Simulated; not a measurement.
MoW2: balancing the decomposition

The calculation used DFT PBE, scalar-relativistic, plane waves, PAW. Settings: cutoff 420 eV, Γ-centred meshes spaced at most about 0.3 Å⁻¹, and about 0.25 Å⁻¹ or finer for metals (2π included), Gaussian smearing. No spin polarisation.

Formation energies are uncorrected and refer to the elements' standard structures at the same level.

All energies are static (0 K, no zero-point motion). Spin–orbit coupling, which can matter for W, is left out.

A trial structure of MoW2 (reached from: YSi2 type (P6/mmm); relaxed: space group P6/mmm (No. 191), a = 4.686 Å, c = 2.597 Å) has a formation energy of 0.525 eV/atom. At its composition the lowest mixture among the elements and 1 reference phase computed alike (others may be missing) consists of these:

| phase | source | ΔE_f (eV/atom) |
| --- | --- | --- |
| W (solid) | element | 0.000 |
| MoW (Cmmm) | Materials Project | -0.002 |

Question: Write the balanced decomposition and find its energy per atom, per formula unit and per mole of formula units.

Answer: Balancing Mo and W gives MoW2 → W + MoW. The left side holds 3 atoms, and the products take 1/3 (W) and 2/3 (MoW) of them. The mixture therefore lies at 1/3 × (0.000) + 2/3 × (-0.002) = -0.001 eV/atom. The reaction energy is -0.001 − (0.525) = -0.526 eV/atom. Times 3 atoms that is -1.578 eV per MoW2, and times 96.485 it is -152 kJ per mole of MoW2. Decomposition is downhill, so the trial structure is unstable against this mixture.
